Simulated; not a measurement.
Relaxed candidate structures of ZnS:

A. P6₃mc (No. 186), hP4, wurtzite type; a = 3.8070 Å, b = 3.8070 Å, c = 6.2462 Å, α = 90.00°, β = 90.00°, γ = 120.00°; Zn 2b (0.333, 0.667, 0.500); S 2b (0.333, 0.667, 0.125)

B. P4/mmm (No. 123), tP2; a = b = 4.872 Å, c = 4.139 Å, α = β = γ = 90.00°; S 1a (0.000, 0.000, 0.000); Zn 1b (0.000, 0.000, 0.500)

C. P4₂/mmc (No. 131), tP4; a = b = 4.476 Å, c = 5.491 Å, α = β = γ = 90.00°; S 2a (0.000, 0.000, 0.000); Zn 2c (0.000, 0.500, 0.000)

Task: Order them by energy per atom (lowest first) at the level r2SCAN (plane waves to 500 eV, PAW, scalar-relativistic).

Result: A (reference), B (+1.033 eV/atom), C (+1.23 eV/atom)

Task: Give each candidate's band gap.

Result: No gap: C. A: 2.77 eV (no spin-orbit coupling); B: 1.65 eV (no spin-orbit coupling).

The lowest structure calculated, F-43m, cF8, zinc blende type, is not among these; it lies under 0.01 eV/atom below the lowest of them.  B is itself made of separate linear Zn–S chains along c, 4.872 Å apart, so its spacing is poorly determined without dispersion; 7 other generated cells of layers, chains or molecules are left out. Each run could gain symmetry but not lose that of its start, so entries can be saddle points. From databases, or of a type measured for this composition: P6₃mc, hP4, wurtzite type; the others are generated cells (placed on structure types, drawn at random, substituted or restacked) that were not matched to a known phase here. Static energies at zero pressure. The runs use different k-meshes, so differences are rounded accordingly. No spin polarisation in the result. No dispersion correction is included, so spacings between layers, chains or molecules are soft and tend to come out too large.
